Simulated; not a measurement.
SrIrSe6, settings compared

The input file (plane waves):

```yaml
crystal:
  lattice:
    - [4.496073, 2.595814, 2.951221]
    - [-4.496073, 2.595814, 2.951221]
    - [0.0, -5.191617, 2.951221]
  atoms:
    - { symbol: Ir, position: [0.0, 0.0, 0.0] }
    - { symbol: Se, position: [0.2369, 0.3236, 0.9315] }
    - { symbol: Se, position: [0.9315, 0.2369, 0.3236] }
    - { symbol: Se, position: [0.3236, 0.9315, 0.2369] }
    - { symbol: Se, position: [0.7631, 0.6764, 0.0685] }
    - { symbol: Se, position: [0.0685, 0.7631, 0.6764] }
    - { symbol: Se, position: [0.6764, 0.0685, 0.7631] }
    - { symbol: Sr, position: [0.5, 0.5001, 0.5] }
  symmetry: { tolerance: 0.0003 }
kpoints:
  mp_grid: { grid: [3, 3, 3], shift: [0, 0, 0] }
magnetization:
  spin_polarized: false
scf:
  occupations: { method: cold, width: 0.0338 }
hamiltonian:
  pseudopotentials: { kind: paw }
  xc: pbe
basis:
  ecutwfc: 420
output:
  forces: true
  stress: true
  eigenvalues: true
  write_density: true
  write_potential: true
  elf: true
  volumetric_format: npy
```

Launch command:

```bash
dft run input.yaml --threads 1 --pin off --max-ram 2560MiB --backend cpu --events-out ev --progress --plain --runs-dir out
```

Origin of the cell: a known structure type with other elements, at an estimated volume, so it need not be a known compound.

Output of this run (shortened):

```
SCF iter   1: F=—  HF=-48294.885060 eV  Δρ=6.71e-3  dr2=1.80e-1  defer=1
SCF iter   2: F=—  HF=-48294.883495 eV  S|Δr|=    0.00e0  Δρ=4.52e-3  dr2=6.72e-2  defer=43
SCF iter   3: F=—  HF=-48294.879484 eV  S|Δr|=    0.00e0  Δρ=3.34e-3  dr2=4.48e-2  defer=43
SCF iter   4: F=—  HF=-48294.874640 eV  S|Δr|=    0.00e0  Δρ=7.58e-4  dr2=2.13e-3  defer=43
SCF iter   5: F=—  HF=-48294.874192 eV  S|Δr|=    0.00e0  Δρ=2.67e-4  dr2=4.77e-4  defer=43
SCF iter   6: F=—  HF=-48294.874097 eV  S|Δr|=    0.00e0  Δρ=1.09e-4  dr2=9.51e-5  defer=43
SCF iter   7: F=—  HF=-48294.874023 eV  S|Δr|=    0.00e0  Δρ=6.55e-5  dr2=3.40e-5  defer=43
SCF iter   8: F=—  HF=-48294.874016 eV  S|Δr|=    0.00e0  Δρ=2.54e-5  dr2=4.07e-6  defer=43
SCF iter   9: F=—  HF=-48294.874016 eV  S|Δr|=    0.00e0  Δρ=6.33e-6  dr2=1.99e-7  defer=43
SCF iter  10: F=-48294.874016 eV  HF=-48294.874016 eV  S|Δr|=    0.00e0  Δρ=1.76e-6  dr2=1.15e-8
SCF 1 converged in 10 iterations: F = -48294.874016 eV  dr2 = 1.15e-8
SCF converged after 10 iterations
Stability not checked: this state was not tested for a lower state beside it, because cold or Methfessel-Paxton smearing, or corrected tetrahedra, fill the levels in a way that the test cannot read (fill_not_monotonic; […]
Free energy (F): -48294.874016 eV
Harris-Foulkes:  -48294.874016 eV  (|F-HF|=7.28e-11)
Internal energy: -48294.870564 eV  (E = F + TS)
E sigma→0 (E₀):  -48294.872865 eV
Entropy (-TS):   -0.003452 eV (-0.431 meV/atom)
Fermi energy:    8.308431 eV
--- Per-component energies (eV) ---
  E_band       = -2726.584095
  E_kinetic    = 1574.624832
  E_local      = -18696.200084  (includes V_loc(G=0)·N_el)
  E_nonlocal   = -3294.629585
  E_hartree    = 8850.984736
  E_xc         = -1062.718270
  E_vxc        = -1046.079941  (∫ρ·V_xc dr)
  E_paw        = -23389.761978  (= ΣΔE_a)
  E_vpaw       = 1033.731309  (= ΣTr[D̂ρ^β])
  E_aug_tail   = -0.003509  (compensation charges beyond the density's cutoff)
  E_ewald      = -12277.166706
  E_smearing   = -0.003452  (= −TS)
  Σ components = -48294.874016   (vs F -48294.874016, Δ=0.00e0)
--- Forces (eV/Å), atoms counted from 1 ---
  atom   1  Ir    -0.000000     0.000000    -0.000000
  atom   2  Se    -0.138790     1.614807     1.265325
  atom   3  Se    -1.329069    -0.927598     1.265327
  atom   4  Se     1.467858    -0.687207     1.265327
  atom   5  Se     0.138790    -1.614807    -1.265325
  atom   6  Se     1.329069     0.927598    -1.265327
  atom   7  Se    -1.467858     0.687207    -1.265327
  atom   8  Sr     0.000000     0.000000     0.000000
  max |Σ_I F_I| component: 1.11e-16 eV/Å
--- Stress (GPa, compression-positive) ---
        1.501820      -0.000000       0.000000
        0.000000       1.501820       0.000003
       -0.000000       0.000003       6.515165
  P = ⅓ Tr σ = 3.1729 GPa (31.729 kbar)
```

The same input was run again with these changes:

1. `scf.occupations.width` 0.0338 → 0.3; `kpoints.mp_grid.grid` [3, 3, 3] → [4, 4, 4]; `hamiltonian.hubbard` default → { sites: [{ species: Ir, l: d, u_eff: 5.0 }], double_counting: amf }
2. `crystal.symmetry` { tolerance: 0.0003 } → { detect: false }; `scf.mixing.preconditioner` default → none
3. `hamiltonian.pseudopotentials` { kind: paw } → { kind: paw, source: jth }; `basis.ecutwfc` 420 → "18.4 Ry"; `kpoints.mp_grid.grid` [3, 3, 3] → [2, 2, 2]
4. `scf.mixing` default → { algorithm: broyden, beta: 0.95, ndim: 1, preconditioner: none }; `scf.max_iter` default → 50

```json
{"run": "base", "end": "converged", "SCF iterations": "10", "P (GPa)": "3.17", "max force component (eV/Å)": "1.615", "moment (μB)": "–", "ΔE(σ→0) (meV/atom)": "0"}
{"run": "1", "end": "converged", "SCF iterations": "10", "P (GPa)": "3.29", "max force component (eV/Å)": "1.658", "moment (μB)": "–", "ΔE(σ→0) (meV/atom)": "–"}
{"run": "2", "end": "converged", "SCF iterations": "12", "P (GPa)": "3.17", "max force component (eV/Å)": "1.615", "moment (μB)": "–", "ΔE(σ→0) (meV/atom)": "0.00"}
{"run": "3", "end": "converged", "SCF iterations": "11", "P (GPa)": "3.55", "max force component (eV/Å)": "1.613", "moment (μB)": "–", "ΔE(σ→0) (meV/atom)": "–"}
{"run": "4", "end": "SCF not converged", "SCF iterations": "50", "P (GPa)": "–", "max force component (eV/Å)": "–", "moment (μB)": "–", "ΔE(σ→0) (meV/atom)": "–"}
```

Energies are compared only where functional, datasets, charge and starting cell are the same.

Not properties of the system: run 1 (too coarse or loose: `scf.occupations.width` = 0.3), run 3 (too coarse or loose: `basis.ecutwfc` = "18.4 Ry", `kpoints.mp_grid.grid` = [2, 2, 2]).

Caveats of the base run: no moments, though an odd count or open d shells may carry them; no spin-orbit coupling, though heavy elements are present; the k mesh is coarse if the cell is a metal.

Run 1: wide smearing.
Run 3: the cutoff lies below the datasets' advice.

Time of the base run: 4.6 s on 1 thread of Intel(R) Xeon(R) 6975P-C (Granite Rapids) (shared host), peak memory 0.5 GiB, from the program's own first density.
